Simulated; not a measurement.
## BaCd under strains and displacements

Theory: DFT PBE, scalar-relativistic, plane waves, PAW.

Cutoff 420 eV; k points 9×9×9 on the computed 2-atom cell (Γ-centred); Gaussian smearing, width 0.10 eV; no spin polarisation.

Reference cell:

```
Ba Cd
1.0
     4.25197    0.00000    0.00000
     0.00000    4.25197    0.00000
     0.00000    0.00000    4.25197
Ba Cd
1 1
Direct
  0.00000 0.00000 0.00000
  0.50000 0.50000 0.50000
```

Each variant moves atoms of this cell by the vectors given, if any (Å), and then applies a symmetric strain (tensor components, Cartesian axes). The reference cell isn't relaxed at this level. Energies are per atom at zero smearing, counted from the lowest variant. Pressure is positive in compression.

1. strain (xx yy zz yz xz xy, %) 4.17 4.17 4.17 -4.00 4.00 -4.00
2. strain (xx yy zz yz xz xy, %) -1.87 -1.87 -1.87 -2.00 -2.00 2.00
3. strain (xx yy zz yz xz xy, %) 0.83 0.83 0.83 4.00 -4.00 4.00
4. strain (xx yy zz yz xz xy, %) 3.64 3.64 3.64 -6.00 -6.00 6.00; moves: Ba1 (0.017, 0.017, -0.017); Cd2 (-0.017, -0.017, 0.017)
5. strain (xx yy zz yz xz xy, %) -2.98 -2.98 -2.98 1.00 1.00 1.00

| result | ΔE (meV/atom) | P (GPa) | largest force (eV/Å) |
| --- | --- | --- | --- |
| A | 0.0 | 1.50 | 0.00 |
| B | 34.3 | -1.60 | 0.00 |
| C | 26.4 | 0.05 | 0.00 |
| D | 51.3 | -1.01 | 0.03 |
| E | 6.0 | 2.36 | 0.00 |

Which variant gave which result?

A is 2, B is 1, C is 3, D is 4, E is 5. The pressure falls as the cell grows: from the smallest volume to the largest the variants are 5, 2, 3, 4, 1.

Timing: 5 timed runs behind this (PBE single point; inputs of 2 atoms) needed 3.6 to 6 s of wall time each (median 3.8 s), on one thread (processor not recorded). Launch command: `dft run input.yaml --threads 1 --pin off --max-ram 1331MiB --backend cpu --events-out ev --progress --plain --runs-dir out`. The program was a development build.
